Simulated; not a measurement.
Relaxed polymorphs of Te$_{2}$Mo. Computed with PBEsol (plane waves to 420 eV, PAW, scalar-relativistic). One row is withheld; estimate it from its structure type, its coordination and the trend of the others.

```json
[
 {"structure": "P6₃/mmc, hP6, AFLOW prototype AB2_hP6_194_c_f (C7, as in MoS2)", "coordination": "–", "E − E(first row) (eV/atom)": "0.000", "V (Å³/atom)": "24.70", "gap (eV, no SOC)": "0.73"},
 {"structure": "I4₁/amd, tI12", "coordination": "–", "E − E(first row) (eV/atom)": "0.43", "V (Å³/atom)": "22.31", "gap (eV, no SOC)": "0.00"},
 {"structure": "C2, mS18", "coordination": "–", "E − E(first row) (eV/atom)": "0.51", "V (Å³/atom)": "30.47", "gap (eV, no SOC)": "0.00"},
 {"structure": "Pa-3, cP12", "coordination": "–", "E − E(first row) (eV/atom)": "0.44", "V (Å³/atom)": "23.95", "gap (eV, no SOC)": "0.00"},
 {"structure": "Pnnm, oP6, AFLOW prototype AB2_oP6_58_a_g (as in Fe2C)", "coordination": "–", "E − E(first row) (eV/atom)": "0.15", "V (Å³/atom)": "23.10", "gap (eV, no SOC)": "0.00"},
 {"structure": "P4₂/mnm, tP6", "coordination": "–", "E − E(first row) (eV/atom)": "0.37", "V (Å³/atom)": "25.66", "gap (eV, no SOC)": "0.00"},
 {"structure": "Fm-3m, cF12, AFLOW prototype AB2_cF12_225_a_c (C1, as in CaF2)", "coordination": "–", "E − E(first row) (eV/atom)": "(withheld)", "V (Å³/atom)": "(withheld)", "gap (eV, no SOC)": "(withheld)"},
 {"structure": "P2₁/c, mP12", "coordination": "–", "E − E(first row) (eV/atom)": "0.41", "V (Å³/atom)": "23.76", "gap (eV, no SOC)": "0.00"}
]
```

Task: Fill in the missing entries.

Result: 
- Fm-3m, cF12, AFLOW prototype AB2_cF12_225_a_c (C1, as in CaF2), E − E(first row) (eV/atom): 0.50
- Fm-3m, cF12, AFLOW prototype AB2_cF12_225_a_c (C1, as in CaF2), V (Å³/atom): 23.53
- Fm-3m, cF12, AFLOW prototype AB2_cF12_225_a_c (C1, as in CaF2), gap (eV, no SOC): 0.00

The withheld cell: Fm-3m (No. 225), cF12, AFLOW prototype AB2_cF12_225_a_c (C1, as in CaF2); a = b = c = 6.5607 Å, α = β = γ = 90.00°; Mo 4b (0.500, 0.500, 0.500); Te 8c (0.250, 0.250, 0.250). Coordination numbers (neighbours up to the widest gap in distance over summed covalent radii, below 1.35; n+m marks a second, longer set; metal–metal contacts left out).

1 run with a doubtful electronic state, a coarser numerical grid, an end not at rest or a source that can't be used is left out. 2 generated cells of layers, chains or molecules, poorly bound without dispersion, are left out. Each run could gain symmetry but not lose that of its start, so entries can be saddle points. From databases, or of a type measured for this composition: P6₃/mmc, hP6, AFLOW prototype AB2_hP6_194_c_f (C7, as in MoS2); the others are generated cells (placed on structure types, drawn at random, substituted or restacked) that were not matched to a known phase here. Energies are at zero temperature and pressure, without zero-point motion. Each cell has its own k-point mesh; energy differences are given only to the digits this allows. No spin polarisation in the result. A magnetic state may lie lower. Without a van der Waals term the distances between weakly bound units are poorly fixed. Without spin-orbit coupling the bands of the heavy element are not split, so the gap can be far off.
